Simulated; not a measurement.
Electric field gradients in CdPd

The calculation used an electronic-structure code, DFT PBEsol, scalar-relativistic, plane waves, PAW. Plane waves to 420 eV; Γ-centred k mesh 14×14×12; Fermi-Dirac smearing of 0.15 eV. No spin polarisation.

The cell, relaxed at this level:
```yaml
crystal:
  lattice:
    - [3.00844, 0.00000, 0.00000]
    - [0.00000, 3.00844, 0.00000]
    - [0.00000, 0.00000, 3.64318]
  atoms:
    - { symbol: Cd, position: [0.00000, 0.00000, 0.00000] }
    - { symbol: Pd, position: [0.50000, 0.50000, 0.50000] }
```

In a metal these results depend on the k mesh and the smearing. Spin–orbit coupling is left out, which matters for gradients at heavy nuclei.

Give V_zz (10²¹ V/m²) and the asymmetry η at each distinct site.

## Answers

```json
{"atom": "Cd (atom 1)", "V_zz": "-3.61", "η": "0.00"}
{"atom": "Pd (atom 2)", "V_zz": "3.81", "η": "0.00"}
```

Cost: 1 run of about 0.13 core-minutes, on Arm Neoverse V1 (shared hosts).